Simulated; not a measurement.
CsCl (rock salt, Fm-3m), PBEsol in a plane-wave PAW code, all energies at zero smearing, with the estimated change up to a 700 eV cutoff added, with one set of potentials and settings (totals compare only within such a set). Cell of 2 atoms (1 Cs, 1 Cl): -6650.548 eV.

```csv
element,reference phase,E (eV/atom)
Cs,"P6_3/mmc, 2 atoms in the cell",-5585.7977
Cl,"Cmce, 4 atoms in the cell",-1060.8120
```

Formation energy per atom, worked out: (-6650.548 − 1×(-5585.7977) − 1×(-1060.8120))/2 = -1.969 eV/atom (-190 kJ per mol of atoms), at 0 K, without zero-point energy or fitted corrections.

The workflow started from a Materials Project entry (that database holds measured and hypothetical structures alike); the Crystallography Open Database files this formula in space group No. 225, but the cells were not matched. It is not the phase usual at ambient conditions (space group No. 221). The PBEsol relaxation kept the symmetry of its start; its stability against distortions is not shown here. The references are the lowest solids computed at this level, not always the standard phases (solids in place of the gases). Spin–orbit coupling is left out wherever it is not named.

Potentials: the later of the program's two PAW sets.
